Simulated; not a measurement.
Is this Zn₂P stable against decomposition?

These are results of DFT PBE, scalar-relativistic, plane waves, PAW, not measurements. All cells share a 420 eV cutoff and Γ-centred k meshes spaced at most about 0.3 Å⁻¹ (about 0.25 or finer for metals, 2π included). No spin polarisation.

Energies over the elements count from the elements' standard structures at the same level, with no fitted energy shifts. The references include black phosphorus.

These are static total energies at zero pressure. In Zn2P P4/mmm an odd number of electrons in the primitive cell allows no gap without spin; a larger cell or a magnetic state could open one. The reference form of P is held partly by dispersion forces, which this level lacks.

The competitors are the elements and 2 reference phases of this chemical system (from databases or known types: Zn3P2, ZnP2), relaxed at the same level; other known phases may be missing.

The candidate was reached from: FeSi2 type (P4/mmm).

```yaml
crystal:
  lattice:
    - [3.18631, 0.00000, 0.00000]
    - [0.00000, 3.18631, 0.00000]
    - [0.00000, 0.00000, 5.24237]
  atoms:
    - { symbol: Zn, position: [0.50000, 0.50000, 0.26971] }
    - { symbol: Zn, position: [0.50000, 0.50000, 0.73029] }
    - { symbol: P, position: [0.00000, 0.00000, 0.00000] }
```

**Question.** Is it stable, and against what?

**Answer.** Not stable. Its formation energy is 0.232 eV/atom. The lowest competing mixture at this composition is this:

```csv
phase,space group,source,share of atoms,ΔE_f (eV/atom)
Zn,-,element,0.1667,-0.0039
Zn3P2,P4_2/nmc (No. 137),Materials Project,0.8333,-0.208
```

The lowest database cell of Zn (-0.0039) lies slightly below the reference, hence the non-zero entry.

The mixture lies at -0.174 eV/atom, and the candidate lies 0.41 eV/atom above it. The candidate matches no cell in the subsets of the Crystallography Open Database and the Materials Project at hand. The margin is far too high for a likely synthesis.
